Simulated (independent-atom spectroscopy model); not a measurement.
Calculated thin-foil intensities (RBEB ionisation, xraylib yields and rates) for an ideal detector. Only a fixed set of main lines is modelled (Kα, Kβ; from Sc Lℓ, Lη, Lα, Lβ1-4,6,15, Lγ1-3; from Gd Mα and Mβ, which are rough), and Siegbahn partners within 80 eV are merged at their weighted mean. Lines under 0.5 % are left out. Conditions: 200 keV beam, spectrum up to 20 keV.

Problem. Every element of the compound shows at least one peak. Which elements are present, and in what ratio?

```tsv
energy (keV)	relative intensity
2.307	100.0
2.464	6.2
2.996	98.3
3.147	57.5
4.289	2.0
4.730	0.62
4.838	50.7
5.263	22.4
5.276	3.4
5.363	5.2
5.613	8.2
6.054	3.7
6.335	2.0
11.118	2.8
12.809	4.8
12.968	42.5
14.970	0.72
15.619	9.7
15.641	2.1
16.202	15.2
16.426	1.9
18.980	3.4
19.304	0.55
19.505	0.57
```

In this model the signal per atom, relative to the largest, is 0.509 for the peak at 2.307, 1.00 for the peak at 2.996, 0.515 for the peak at 4.838.

Solution. CeThS₂. Assignments: 2.307 S Kα1,2, 2.464 S Kβ1,3, 2.996 Th Mα1,2, 3.147 Th Mβ, 4.289 Ce Lℓ, 4.730 Ce Lη, 4.838 Ce Lα1,2, 5.263 Ce Lβ1, 5.276 Ce Lβ4, 5.363 Ce Lβ3, 5.613 Ce Lβ2,15, 6.054 Ce Lγ1, 6.335 Ce Lγ2,3, 11.118 Th Lℓ, 12.809 Th Lα2, 12.968 Th Lα1, 14.970 Th Lβ6, 15.619 Th Lβ2,15, 15.641 Th Lβ4, 16.202 Th Lβ1, 16.426 Th Lβ3, 18.980 Th Lγ1, 19.304 Th Lγ2, 19.505 Th Lγ3. Intensity over signal per atom gives S 100.0/0.509 ≈ 200, Th 98.3/1.00 ≈ 98, Ce 50.7/0.515 ≈ 98, in the ratio 2 : 1 : 1.
